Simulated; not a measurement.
SiO2:
```
SiO2
1.0
    4.45094     2.47204     0.00000
   -4.45094     2.47204     0.00000
   -3.34044     0.00000     8.20097
Si O
4 8
Direct
  0.34082   0.96536   0.31295
  0.65918   0.03464   0.68705
  0.96536   0.34082   0.18705
  0.03464   0.65918   0.81295
  0.19436   0.60027   0.30254
  0.80564   0.39973   0.69746
  0.60027   0.19436   0.19746
  0.39973   0.80564   0.80254
  0.94207   0.94207   0.75000
  0.05793   0.05793   0.25000
  0.50000   0.00000   0.50000
  0.00000   0.50000   0.00000
```

Tensor components refer to the Cartesian frame of this cell.

### Question
Give the high-frequency dielectric tensor and the Born effective charge tensors of the independent atoms from DFPT, plane-wave PAW PBEsol.

### Answer

ε∞:
```
 2.25   0.00  -0.01
 0.00   2.25   0.00
-0.01   0.00   2.25
```
Z* of atom 1 (Si), rows: field, columns: displacement, in e:
```
 3.36   0.18  -0.05
-0.22   3.35  -0.16
-0.06   0.41   3.38
```
Z* of atom 5 (O), rows: field, columns: displacement, in e:
```
-1.49   0.74   0.29
 0.77  -2.24  -0.49
 0.30  -0.48  -1.26
```
Z* of atom 9 (O), rows: field, columns: displacement, in e:
```
-2.73   0.00  -0.58
 0.00  -1.07   0.00
-0.59   0.00  -1.20
```
Z* of atom 11 (O), rows: field, columns: displacement, in e:
```
-1.00  -0.03   0.10
 0.02  -1.13  -0.39
 0.11  -0.65  -3.04
```

Space group C2/c. The first step of the workflow began from a Materials Project structure, measured or hypothetical; the Crystallography Open Database files this formula in space group No. 15, but the cells were not matched. It is not the phase usual at ambient conditions (space group No. 92, 152, 154). The cell was relaxed with PBEsol under the symmetry of its start; whether a distortion lowers the energy is not shown.

Potentials: the later of the program's two PAW sets.
